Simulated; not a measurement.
# Two inputs for NbAs

Cell: a structure deposited in the COD, taken as it stands.

```
CELL_PARAMETERS angstrom
-1.72585 1.72585 5.84000
1.72585 -1.72585 5.84000
1.72585 1.72585 -5.84000
ATOMIC_POSITIONS crystal
Nb 0.75000 0.75000 0.00000
Nb 0.50000 0.00000 0.50000
As 0.16600 0.16600 0.00000
As 0.91600 0.41600 0.50000
```

Sites (sets of like atoms) are named by element and the number of their first atom in this list.

Reference run. All values are calculated (DFT, PBE, plane waves and PAW, scalar-relativistic, collinear spin, 420 eV cutoff, Γ-centred 13×13×13 k-points, Fermi–Dirac smearing 0.05 eV), not measured. Start moments as typed (μB): 2 on each Nb, none on the rest.

(1) The input is changed as follows: `scf.initial_density.chi_scale`: not typed → 0.1; `accuracy`: not typed → low; `hamiltonian.xc`: pbe → rpbe. What happens to V_zz (10²¹ V/m²) and η?

Answers

(1) 

| site | atom | V_zz reference | η reference | V_zz changed | η changed |
| --- | --- | --- | --- | --- | --- |
| Nb | 1 | 1.97 | 0.49 | 1.92 | 0.52 |
| As | 3 | 2.40 | 0.64 | 2.41 | 0.64 |

The largest change of V_zz is on Nb, from 1.97 to 1.92. In per cent, |V_zz| changes by +1 on As (all sites that start above 2). SCF iterations: 10 and 10. In the changed run the accuracy preset is low, yet the gradients stay close to the reference.

On the reference run: The largest force is 0.3 eV/Å, so the atoms aren't at the calculated equilibrium and relaxing them would move these values. With no gap above 0.1 eV, as in a metal, the gradients can converge slowly in k. Without spin–orbit coupling (the program notes it for Nb) the gradients can shift by some per cent, and by up to a factor of two, as the program warns. Semilocal functionals make gaps too small and can close them, so the real compound need not be a metal. The start moments die out, and the run ends without spin.

Timing: of two timed runs behind this (inputs of 4 atoms), the shorter took 4.1 min of wall time and the longer 4.3 min, on one thread of Intel Xeon at 2.5 GHz (Skylake/Cascade Lake). Launch command: `dft run input.yaml --threads 1 --pin off --max-ram 3072MiB --backend cpu --events-out ev --progress --plain --runs-dir out`. The hosts were shared, and the program was a development build.
